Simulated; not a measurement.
The relaxed structure here is a generated cell of Cd: the first start was made by placing the elements on the sites of a structure type, and the end was not matched to a known phase here, so it may be hypothetical. Known forms of Cd include space group No. 194.

One stationary structure of Cd. Space group R-3m (No. 166). Method: r2SCAN (plane waves to 500 eV, PAW, scalar-relativistic).

Space group R-3m, hexagonal axes (No. 166); a = b = 3.2550 Å, c = 7.1622 Å, α = β = 90.00°, γ = 120.00°

```
atom  site  symmetry       x       y       z
----  ----  --------  ------  ------  ------
Cd      3b       -3m  0.0000  0.0000  0.5000
```
(The calculation used a cell of 1 atom; values per cell refer to that cell.)

| Property | Value |
|---|---|
| Volume per atom | 21.90 Å³ |
| Density | 8.52 g/cm³ |
| Band gap | zero (metallic) |
| Density of states at the Fermi level | about 0.29 states/eV/atom (0.05 eV Fermi–Dirac broadening, 18×18×18 k-mesh) |
| Shortest distances | Cd–Cd 3.04 Å |
| k-mesh | 18×18×18 |

No spin polarisation in the result.

The run could not lose the symmetry of its start: the end is stationary, and may be a saddle point rather than a minimum.
